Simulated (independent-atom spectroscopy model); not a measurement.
Electron backscattering and penetration of Gd₂Ti₂O₇

Material: Gd₂Ti₂O₇, density 6.564 g/cm³ (from a DFT-relaxed cell). Monte Carlo simulation with 6000 electron tracks, free-atom Dirac elastic cross sections and the Joy-Luo stopping power; no straggling, secondaries or channelling.

Beam tilt 30° from the normal.

```tsv
beam (keV)	backscatter coefficient	mean exit energy / beam energy	depth holding 99 % of tracks (nm)	median deposition depth (nm)	radius holding 90 % of exits (nm)
7	0.37	0.73	260	76	140
15	0.37	0.73	850	250	490
20	0.39	0.73	1400	410	790
```

Run: 1.2 s of CPU time on 1 thread of Intel(R) Xeon(R) Processor @ 2.60GHz (shared host), peak memory 0.87 GiB.
